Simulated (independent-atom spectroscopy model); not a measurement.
Simulated primary fluorescence of a thick homogeneous sample (Sherman equation, xraylib cascade cross sections); no secondary enhancement or detector response. Only a fixed set of main lines is modelled (Kα, Kβ; from Sc Lℓ, Lη, Lα, Lβ1-4,6,15, Lγ1-3; from Gd Mα and Mβ, which are rough), and Siegbahn partners within 80 eV are merged at their weighted mean. Lines under 1 keV or 0.3 % are left out. Conditions: 30 keV photons, incidence 45°, take-off 45° from the surface.

**Question.** Every element of the compound shows at least one peak. Which elements are present, and in what ratio?

| energy (keV) | relative intensity |
| --- | --- |
| 8.041 | 43.9 |
| 8.631 | 100.0 |
| 8.905 | 7.4 |
| 9.572 | 6.3 |

**Answer.** Zn₈Cu₅. Assignments: 8.041 Cu Kα1,2, 8.631 Zn Kα1,2, 8.905 Cu Kβ1,3, 9.572 Zn Kβ1,3. In a thick sample the intensity ratios also depend on absorption in the matrix, so the composition follows only by matching a full calculation.
